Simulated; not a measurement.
This cell of TiPbO$_{3}$ (tetragonal-perovskite type, space group P4mm) is off equilibrium:

```
TiPbO3
1.0
    3.83905     0.00000     0.00000
    0.00000     3.83905     0.00000
    0.00000     0.00000     4.78148
Ti Pb O
1 1 3
Direct
  0.50000   0.50000   0.48107
  0.00000   0.00000   0.04008
  0.50000   0.50000   0.84497
  0.50000   0.00000   0.36994
  0.97916   0.50000   0.36994
```

These are PBE (plane waves to 420 eV, PAW, scalar-relativistic) values and carry that method's errors. k mesh 7×7×6 (Γ-centred), Fermi-Dirac smearing 0.05 eV. The energy includes the smearing's −TS. Stress and pressure are positive under compression. Spin-orbit coupling is left out, though Pb is heavy. TiPbO3 is run without spin polarisation. TiPbO3 was relaxed with its symmetry unable to fall.

Task: What forces act on the atoms (eV/Å, Cartesian)?

Result: 
```tsv
atom	Fx	Fy	Fz
Ti1	-0.338	0.000	0.009
Pb2	-0.080	0.000	-0.012
O3	-0.054	0.000	0.055
O4	-0.421	0.000	-0.011
O5	0.893	0.000	-0.041
```

Task: What is the stress tensor (GPa)?

Result: 
```
   0.76     0.00    -0.05
   0.00     0.24     0.00
  -0.05     0.00     0.31
```
The pressure, a third of the trace, is 0.43 GPa.

Task: In it atom 5 sits (-0.080, 0.000, 0.000) Å away from its relaxed site. What is its energy relative to the relaxed cell?

Result: 35 meV/cell.

(A displaced cell: forces are minus the slopes of the energy, force constants its curvatures, and phonons follow from these.)
